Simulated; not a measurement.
A generated cell, not matched to a known phase here, of Mo$_{5}$W$_{3}$N$_{4}$: Cm (No. 8), mS24; a = 9.953 Å, b = 5.745 Å, c = 5.964 Å, α = 90.00°, β = 123.79°, γ = 90.00°. Calculation: PBEsol (plane waves to 420 eV, PAW, scalar-relativistic). Element references, the lowest calculated here: Mo (Im-3m), W (Im-3m), N (Pa-3); gases are represented by their molecular solids.

Predict the formation energy of this Cm form of Mo5W3N4 from the elements from PBEsol.

-0.32 eV/atom.

A lower structure of this composition may exist.

Static energies, no anion corrections, no zero-point energy. Values are rounded to 0.01 eV/atom. Not shown to be the ambient phase of their composition (a lower form may be missing, and a cell relaxed within its start's symmetry can be a saddle point): Mo5W3N4 (Cm). Spin-orbit coupling is missing from these energies, which matters for elements this heavy. The compounds carry no spin polarisation.
